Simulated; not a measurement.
Task: Ni3Ge (Cu3Au type, Pm-3m) is relaxed with plane-wave PAW PBE. What lattice parameters of the conventional cell result?

Result: a = 3.578 Å.

Task: Is it a metal or does it have a gap at this level?

Result: No gap at this level.

The workflow started from a Materials Project entry (that database holds measured and hypothetical structures alike); the Crystallography Open Database copy checked does not list it. Its standing as an ambient phase is unchecked. The cell was relaxed with PBE under the symmetry of its start; whether a distortion lowers the energy is not shown. The run is not spin-polarised. Scalar-relativistic: spin–orbit coupling is off unless named, which matters more the heavier the elements.

Potentials: the earlier of the program's two PAW sets.
